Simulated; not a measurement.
Consider the following.

CrSBr:
```
CELL_PARAMETERS angstrom
      3.52650     0.00000     0.00000
      0.00000     4.74135     0.00000
      0.00000     0.00000     8.05591
ATOMIC_POSITIONS crystal
  Cr 0.50000 0.00000 0.87435
  Cr 0.00000 0.50000 0.12565
  S  0.50000 0.50000 0.92571
  S  0.00000 0.00000 0.07429
  Br 0.00000 0.00000 0.65337
  Br 0.50000 0.50000 0.34663
```
The run started spin-polarised and ended ferromagnetic.

This is the r²SCAN+D4-relaxed structure. Tensor components refer to the Cartesian frame of this cell.

**Question.** All from DFT-r²SCAN+D4 with PAW potentials, unless another level is named. Estimate the band gap.

**Answer.** 0.93 eV (smallest direct gap 0.94 eV).

**Question.** And the hole effective mass?

**Answer.** 0.50 mₑ along y, 2.2 mₑ along x and slightly more along z (principal values; inverse masses 1.99, 0.45 and 0.43 mₑ⁻¹).

**Question.** And the conduction-band minimum?

**Answer.** on the Γ–X line, 95 % of the way from Γ (k = 0.474, 0.000, 0.000) (2 equivalent valleys).

Space group Pmmn. The first step of the workflow began from a Materials Project structure, measured or hypothetical; the Crystallography Open Database copy checked does not list it. Its standing as an ambient phase is unchecked. The r²SCAN+D4 relaxation kept the symmetry of its start; whether a distortion lowers the energy is not shown. Magnetic state: ferromagnetic, chosen from 5 collinear starts compared on coarse meshes (ties went to the first, and starts can fall back to one state), not a proven ground state. Other orbital occupations within this spin state were not tried. No Hubbard U is applied. Point labels and valley counts follow the cell and symmetry of the run, lower than the named group. Scalar-relativistic: spin–orbit coupling is off unless named, which matters more the heavier the elements.

Potentials: the later of the program's two PAW sets.
